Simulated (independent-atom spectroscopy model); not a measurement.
## HfZrMo₄: ion backscattering

Material: HfZrMo₄, density 9.975 g/cm³ (from a DFT-relaxed cell). Calculated for a thin film: kinematic factor at the mean atomic weight, Rutherford cross section in the laboratory frame with L'Ecuyer screening, area = atoms × cross section. Energy loss, isotope splitting and nuclear resonances are left out, resolution is ideal, and atoms about as light as the ion give no peak.

Conditions: 2 MeV ⁴He ions, scattering angle 165°.

```
energy (keV)  assignment  relative intensity  kinematic factor  cross section (b/sr)
        1683          Zr                22.7            0.8414                  2.12
        1697          Mo               100.0            0.8486                  2.34
        1831          Hf                73.1            0.9156                  6.84
```

Question: How do the shares of the listed intensity compare with the atomic fractions?

Answer: Mo: 51.1 % of the intensity, 66.7 % of the atoms; Hf: 37.3 % of the intensity, 16.7 % of the atoms; Zr: 11.6 % of the intensity, 16.7 % of the atoms. The Rutherford cross section grows roughly as Z².
